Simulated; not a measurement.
In the unnamed program at the PBEsol level (PAW), AlN in the rock salt structure (Fm-3m) relaxes to a = 4.045 Å. Al has 6 nearest neighbours from 2.02 Å (octahedral); N has 6 nearest neighbours from 2.02 Å (octahedral). Against the elements it lies at -1.36 eV/atom, with no fitted shifts.

The Kohn–Sham gap is 4.55 eV (indirect). The valence maximum lies at Γ and the conduction minimum at X (3 equivalent valleys). The screened hybrid HSE06 puts the gap at 6.02 eV. Electrons at the band edge weigh 0.33, 0.33, 0.58 mₑ (principal values).

The bulk modulus is 263 GPa. The relaxed-ion elastic constants in GPa are C11 = 453, C12 = 168, C44 = 312. The elastic constants imply a Debye temperature near 1210 K. Perturbation theory gives ε∞ = 5.17. Letting the ions move raises it to ε0 = 18.4. Born charges are Al +2.97, N -2.97 e. The phonon dispersion is stable (no imaginary branch). Without the LO–TO term the highest mode at Γ lies at 463 cm^-1.

This is a known high-pressure phase of the composition, computed here at zero pressure and temperature. Symmetry was held in the PBEsol relaxation. The references are the lowest solids computed at this level, not always the standard phases (solids in place of the gases).

Potentials: the later of the program's two PAW sets.
